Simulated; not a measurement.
In DFT-r²SCAN with PAW potentials, CrCuO₂ in the trigonal phase (R-3m; Cu on 3a, Cr on 3b, O on 6c) relaxes to a = 2.982 Å, c = 17.005 Å. Cu has 2 nearest neighbours from 1.84 Å (linear); Cr has 6 nearest neighbours from 1.99 Å (octahedral); O has 4 nearest neighbours from 1.84 Å (tetrahedral). Its formation energy from the elements is -1.74 eV/atom, with no fitted shifts.

The Kohn–Sham gap is 1.70 eV (indirect). The electron mass is 0.61, 0.75, 1.2 mₑ (principal values). The hole mass is 1.4, 5.0, 11 mₑ (principal values). The magnetic state found is ferromagnetic. The net moment is 0.75 μB per atom.

An equation-of-state fit gives a bulk modulus of 168 GPa. The relaxed-ion elastic constants in GPa are C11 = 264, C12 = 83.4, C13 = 129, C14 = -2.9, C33 = 490, C44 = 31.3. The elastic constants imply a Debye temperature near 510 K. Bader charges are Cu +0.59, Cr +1.83, O -1.21 e.

The cell was relaxed with r²SCAN under the symmetry of its start. The final state is ferromagnetic, chosen from 4 collinear starts compared on coarse meshes (ties went to the first, and starts can fall back to one state), not a proven ground state. Other orbital occupations within this spin state were not tried. No Hubbard U is applied. The references are the lowest solids computed at this level, not always the standard phases (solids in place of the gases).

Potentials: the later of the program's two PAW sets.
